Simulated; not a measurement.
Here is the system:

LiF:
```cif
data_F4Li4
_chemical_formula_sum 'Li4 F4'
_space_group_name_H-M_alt 'Fm-3m'
_space_group_IT_number 225
_space_group_name_Hall '-F 4 2 3'
_cell_length_a 4.06781
_cell_length_b 4.06781
_cell_length_c 4.06781
_cell_angle_alpha 90.000
_cell_angle_beta 90.000
_cell_angle_gamma 90.000
loop_
_atom_site_label
_atom_site_type_symbol
_atom_site_symmetry_multiplicity
_atom_site_Wyckoff_symbol
_atom_site_fract_x
_atom_site_fract_y
_atom_site_fract_z
_atom_site_occupancy
Li1 Li 4 a 0.00000 0.00000 0.00000 1
F1 F 4 b 0.50000 0.50000 0.50000 1
```
(The calculation used a cell of 2 atoms; values per cell refer to that cell.)

This is the PBE-relaxed structure.

### Question
All from plane-wave PAW PBE, unless another level is named. Predict the static dielectric constant ε0 (ions relaxed, cell fixed).

### Answer
11.1.

### Question
Next, the electronic dielectric constant ε∞ (DFPT)?

### Answer
2.05.

### Question
And the Born charges (a third of the trace)?

### Answer
Li +1.05, F -1.05 e.

### Question
What about the Bader charges?

### Answer
Li +0.90, F -0.90 e.

Symmetry was held in the PBE relaxation; phonons on a q-mesh show no instability.

Potentials: the later of the program's two PAW sets.
